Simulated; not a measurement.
## Electric field gradients in RbAs₄H₃O₁₂

The cell is a Materials Project structure (computed, not necessarily an observed phase), atoms as given.

```
CELL_PARAMETERS angstrom
5.18406 0.00000 0.00000
-0.65242 7.00695 0.00000
-0.67686 -3.55381 6.91215
ATOMIC_POSITIONS crystal
Rb 0.00178 0.00407 0.99900
H 0.49129 0.05381 0.70447
H 0.50488 0.94409 0.29458
H 0.98035 0.52151 0.01797
As 0.84296 0.63677 0.31874
As 0.15095 0.36147 0.69022
As 0.39972 0.68939 0.56827
As 0.59627 0.30776 0.43528
O 0.89228 0.65257 0.11380
O 0.09572 0.35095 0.89168
O 0.77310 0.37189 0.26156
O 0.22467 0.62563 0.73822
O 0.57967 0.76542 0.39377
O 0.41781 0.23601 0.60810
O 0.31034 0.41501 0.37860
O 0.69040 0.58557 0.62095
O 0.10946 0.78022 0.49037
O 0.88993 0.21991 0.50895
O 0.49992 0.95048 0.75698
O 0.49551 0.04846 0.24347
```

Atoms are numbered from 1 in the order listed; like atoms form one site, named after its first atom.

All values are calculated (DFT, r2SCAN, plane waves and PAW, scalar-relativistic, 500 eV cutoff, Γ-centred 5×4×4 k-points, Fermi–Dirac smearing 0.02 eV), not measured.

V_zz is the principal component of the electric field gradient with the largest magnitude, η = (V_xx − V_yy)/V_zz and C_Q = eQV_zz/h. ν_Q = 3|C_Q|/[2I(2I − 1)].

Rb-87: I = 3/2, Q = 133.5 mb; ²H: I = 1, Q = 2.858 mb; ⁷⁵As: I = 3/2, Q = 311.0 mb; O-17: I = 5/2, Q = -25.58 mb. Quadrupole moments are those of Pyykkö's year-2017 table.

```csv
site,atoms (order as listed),first shell,C_Q (MHz),η,ν_Q (MHz)
Rb,1,12 O at 2.93–3.69 Å,-7.30,0.80,3.65
H2,2,1 O at 0.98 Å; also 1 O at 1.80 Å,0.235,0.13,0.353
H3,3,1 O at 0.98 Å; also 1 O at 1.80 Å,0.238,0.13,0.356
H4,4,1 O at 1.07 Å; also 1 O at 1.40 Å,0.090,0.35,0.136
As5,5,4 O at 1.69–1.71 Å,-21.4,0.54,10.7
As6,6,4 O at 1.65–1.73 Å,-67.9,0.29,33.9
As7,7,6 O at 1.76–1.95 Å,-87.3,0.76,43.6
As8,8,6 O at 1.76–1.91 Å,-82.7,0.92,41.4
O9,9,"1 H at 1.07 Å, 1 As at 1.69 Å, angle 112°; also 1 Rb at 3.01 Å",-8.51,0.82,1.28
O10,10,"1 As at 1.65 Å; also 1 H at 1.40 Å, 1 Rb at 2.93 Å",-9.03,0.38,1.35
O11,11,"2 As at 1.71–1.89 Å, angle 117°; also 1 Rb at 2.93 Å",-9.01,0.77,1.35
O12,12,"2 As at 1.72–1.86 Å, angle 119°; also 1 Rb at 2.95 Å",-8.89,0.76,1.33
O13,13,2 As at 1.71–1.95 Å; also 1 H at 1.80 Å,-8.66,0.86,1.30
O14,14,2 As at 1.73–1.91 Å; also 1 H at 1.80 Å,-8.62,0.86,1.29
O15,15,"2 As at 1.82–1.83 Å, angle 98°; also 3 As at 2.80–3.22 Å, 1 Rb at 3.22 Å",7.54,0.97,1.13
O16,16,"2 As at 1.83 Å, angle 97°; also 2 As at 2.71–3.12 Å, 1 Rb at 3.25 Å",-7.15,0.99,1.07
O17,17,"2 As at 1.71–1.85 Å, angle 130°",-9.63,0.66,1.44
O18,18,"2 As at 1.73–1.84 Å, angle 131°",-9.66,0.67,1.45
O19,19,"1 H at 0.98 Å, 1 As at 1.76 Å, angle 109°; also 2 Rb at 2.97–3.28 Å",8.85,0.87,1.33
O20,20,"1 H at 0.98 Å, 1 As at 1.76 Å, angle 109°; also 2 Rb at 2.96–3.33 Å",8.84,0.86,1.33
```

At H2, H3 and H4 V_zz points along its bond to O (within 1°) in each case. At O17 and O18 V_zz runs parallel to the line that joins its two neighbours (within 8°) in each case. At O10 V_zz points along its bond to As (within 5°).

The largest force is 0.4 eV/Å, so the atoms aren't at the calculated equilibrium and relaxing them would move these values. Without spin–orbit coupling (the program notes it for Rb) the gradients can shift by some per cent, and by up to a factor of two, as the program warns. Where η is near 1 the sign of V_zz means little.

Hardware: 1 thread of Arm Neoverse V1 (aarch64; 8 cores open to the job, memory cap 2.5 GiB, no GPU), a shared host with a load of 0.5 a core. Wall time 5.5 min, CPU time 5.5 min, peak memory 1.4 GiB.
